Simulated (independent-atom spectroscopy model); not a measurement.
**Angle-resolved photoemission from 9.3 nm LiNbO₃ on SiO₂**

Model calculation of the angle-resolved photoelectron peak ratio of a uniform film on a substrate, with effective attenuation lengths from TPP-2M inelastic mean free paths (nominal band gaps) corrected for elastic scattering by the single-scattering albedo, Dirac-Hartree-Slater cross sections, magic-angle geometry in the dipole approximation. Angles are from the surface normal. Film LiNbO₃ (4.28 g/cm³) on SiO₂ (2.2 g/cm³), photon energy 5414.7 eV, peaks Nb 2p3/2 (film) and Si 1s (substrate).

Attenuation lengths: 4.65 nm for the film peak in the film, 5.35 nm for the substrate peak in the film and 8.08 nm in the substrate.

The ratio is R = R∞·[1 − exp(−d/(L_f cos θ))]/exp(−d/(L_s cos θ)), with L_f and L_s the first two lengths and R∞ = 1.341 the ratio of the bulk signals, which holds the third.

```
emission angle (°)  film/substrate ratio
                 0                  6.61
                10                  6.82
                20                  7.53
                30                  9.01
                40                  12.0
                45                  14.8
                50                  19.2
                55                  27.0
```
